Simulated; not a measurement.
MoS2 with Ge replacing Mo: gradients before and after relaxing the atoms

Start: a supercell of MoS2 (space group P6_3/mmc) built from a structure deposited in the COD, with all atoms left at the host's positions.

Space group P-6m2 (No. 187); a = 9.5070, c = 12.3240 Å, γ = 120.00°.

```
site  Wyckoff  site symmetry       x       y       z
  Ge       1a           -6m2  0.0000  0.0000  0.0000
 Mo2       6l            m..  0.0000  0.3333  0.0000
 Mo6       1c           -6m2  0.3333  0.6667  0.0000
 Mo8       1e           -6m2  0.6667  0.3333  0.0000
Mo10       3k            mm2  0.1111  0.8889  0.5000
Mo12       3k            mm2  0.1111  0.5556  0.5000
Mo14       3k            mm2  0.4444  0.2222  0.5000
 S19       2g            3m.  0.0000  0.0000  0.3730
 S20      12o              1  0.0000  0.3333  0.3730
 S24       2h            3m.  0.3333  0.6667  0.3730
 S26       2i            3m.  0.6667  0.3333  0.3730
 S28       6n            .m.  0.1111  0.8889  0.8730
 S30       6n            .m.  0.1111  0.5556  0.8730
 S32       6n            .m.  0.4444  0.2222  0.8730
```

One atom of each set is listed.

All values are calculated (DFT, PBE, plane waves and PAW, scalar-relativistic, 420 eV cutoff, Γ-centred 3×3×2 k-points, Fermi–Dirac smearing 0.01 eV), not measured.

The largest force at the start is 1.1 eV/Å. Relaxing the ions at fixed cell moves them by 0.078 Å at most (atom 4, Mo) and 0.036 Å rms.

```
site  moved (Å)              first shell before               first shell after  V_zz before (10²¹ V/m²)  η before
  Ge      0.000                   6 S at 2.41 Å                   6 S at 2.43 Å                    -4.22      0.00
 Mo2      0.078                   6 S at 2.41 Å              6 S at 2.38–2.41 Å                    -9.19      0.22
 Mo6      0.000                   6 S at 2.41 Å                   6 S at 2.41 Å                    -7.39      0.00
 Mo8      0.000                   6 S at 2.41 Å                   6 S at 2.41 Å                    -8.27      0.00
Mo14      0.000                   6 S at 2.41 Å                   6 S at 2.41 Å                    -7.39      0.01
 S19      0.003                  3 Mo at 2.41 Å                  3 Mo at 2.41 Å                    -5.30      0.00
 S26      0.003                  3 Mo at 2.41 Å                  3 Mo at 2.41 Å                    -5.12      0.00
 S28      0.065  2 Mo at 2.41 Å, 1 Ge at 2.41 Å  2 Mo at 2.41 Å, 1 Ge at 2.43 Å                    -3.50      0.08
 S30      0.036                  3 Mo at 2.41 Å             3 Mo at 2.38–2.41 Å                    -4.73      0.06
 S32      0.013                  3 Mo at 2.41 Å                  3 Mo at 2.41 Å                    -5.43      0.05
```

**Question.** How do the gradients change?

**Answer.** 

| site | V_zz after | η after | change of V_zz |
| --- | --- | --- | --- |
| Ge | -4.24 | 0.00 | -0.02 |
| Mo2 | -9.52 | 0.48 | -0.33 |
| Mo6 | -6.20 | 0.00 | +1.19 |
| Mo8 | -8.47 | 0.00 | -0.20 |
| Mo14 | -7.52 | 0.01 | -0.13 |
| S19 | -5.38 | 0.00 | -0.08 |
| S26 | -5.22 | 0.00 | -0.10 |
| S28 | -4.64 | 0.02 | -1.14 |
| S30 | -4.59 | 0.22 | +0.14 |
| S32 | -5.73 | 0.08 | -0.30 |

The largest change of V_zz is on Mo6, from -7.39 to -6.20. In per cent, |V_zz| changes by 0 on Ge, -16 to +4 on Mo, -3 to +33 on S (all sites that start above 2). Where |V_zz| stays above 0.1, η moves most on Mo2, from 0.22 to 0.48. The table leaves out 4 of the 14 sites, with |V_zz| up to 7.56; their tensors move by 0.08 at most along any direction. The statements above cover all sites. The host's own positions weren't relaxed first, so part of the change far from the defect can be the host's relaxation.

The run isn't spin-polarised, and a state with spin may lie lower. The defect repeats with the cell of 54 atoms, so it feels its images: sites between two images don't show the values beside a lone defect, and zeros or small values of η there can come from the images' arrangement. Mo and S carry a gradient in the pure host already, so the values there aren't the defect's effect alone. The defect cell has no gap above 0.1 eV on its mesh, so the values can hang on the smearing and the k-mesh. Without spin–orbit coupling (the program notes it for Mo) the gradients can shift by some per cent, and by up to a factor of two, as the program warns.
Before: The neighbours have not yet relaxed around the defect (largest force 1.1 eV/Å), so a real crystal will differ.
After: The relaxation keeps the site symmetry -6m2 of the start, so the impurity can't leave its site; a distortion that would localise the partly filled state isn't explored.

Of two timed runs behind this (inputs of 54 atoms), the shorter needed 87 s of wall time and the longer 5.5 min, on 4 threads of Arm Neoverse V2. Launch command: `dft run input.yaml --threads 4 --pin off --max-ram 8192MiB --backend cpu --events-out ev --progress --plain --runs-dir out`. The machines were shared, and the program was a development build.
